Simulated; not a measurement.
Given:

YN (rock salt)

```yaml
crystal:
  lattice:
    - [0.00000, 2.45292, 2.45292]
    - [2.45292, 0.00000, 2.45292]
    - [2.45292, 2.45292, 0.00000]
  atoms:
    - { symbol: Y, position: [0.50000, 0.50000, 0.50000] }
    - { symbol: N, position: [0.00000, 0.00000, 0.00000] }
```

A phonon eigenvector at Γ is frozen into this cell: atom i moves by Q times the vector below, so Q is the largest atomic displacement, in Å. The cell is held. It is one choice among 3 degenerate patterns.

```tsv
atom	x	y	z
Y1	0.000	0.000	0.158
N2	0.000	0.000	-1.000
```

The numbers are results of PBE (plane waves to 420 eV, PAW, scalar-relativistic), not measurements. k mesh 12×12×12 (Γ-centred), Fermi-Dirac smearing 0.05 eV. E stands for the smeared free energy. The relaxation of YN began in Pnma and ended in this group. YN is run without spin polarisation. YN was relaxed with its symmetry unable to fall. The zero of ΔE is the undisplaced structure.

The scan covers Q from -0.180 to 0.180 Å in 13 points.

Q: Which space group does the distorted structure have?

A: I4mm (No. 107), lowered from Fm-3m.

Q: Is the energy the same for equal positive and negative displacements?

A: Even: the same for both signs.

Q: What is the energy change at Q = 0.180 Å?

A: 57.8 meV/cell.

Q: What harmonic wavenumber does the curvature at Q = 0 give?

A: 171 cm⁻¹.

(For displaced atoms, the force is minus the slope of the energy, and its curvature is a force constant, which sets phonon frequencies.)
